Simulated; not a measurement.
HfN4Si2:
```yaml
crystal:
  lattice:
    - [3.02288, 0.00000, 0.00000]
    - [-1.51144, 2.61789, 0.00000]
    - [0.00000, 0.00000, 40.00000]
  atoms:
    - { symbol: N, position: [0.33333, 0.66667, 0.41455] }
    - { symbol: Si, position: [0.66667, 0.33333, 0.42619] }
    - { symbol: N, position: [0.66667, 0.33333, 0.46965] }
    - { symbol: Hf, position: [0.00000, 0.00000, 0.50000] }
    - { symbol: N, position: [0.33333, 0.66667, 0.53035] }
    - { symbol: Si, position: [0.33333, 0.66667, 0.57381] }
    - { symbol: N, position: [0.66667, 0.33333, 0.58545] }
```
Free-standing layer in the xy plane with vacuum along z and no interaction between images.

Relaxed with r²SCAN+D4.

### Question
All from r²SCAN+D4 (plane waves, PAW), unless another level is named. Give the gap with spin–orbit coupling.

### Answer
1.48 eV.

### Question
Next, the hole effective mass, in the valley at Γ?

### Answer
band 1: 0.98 mₑ; band 2: 0.30 mₑ.

### Question
And the HSE06 ionisation potential?

### Answer
7.06 eV.

Space group P-3m1 (MA2Z4 (octahedral core, outer Z over the far inner Z)-type). The layer was typed in or built on a layer type; whether it exists free-standing was not checked. Symmetry was held in the r²SCAN+D4 relaxation; its stability against distortions is not shown here. The run is not spin-polarised. Scalar-relativistic: spin–orbit coupling is off unless named, which matters more the heavier the elements.

Potentials: the later of the program's two PAW sets.
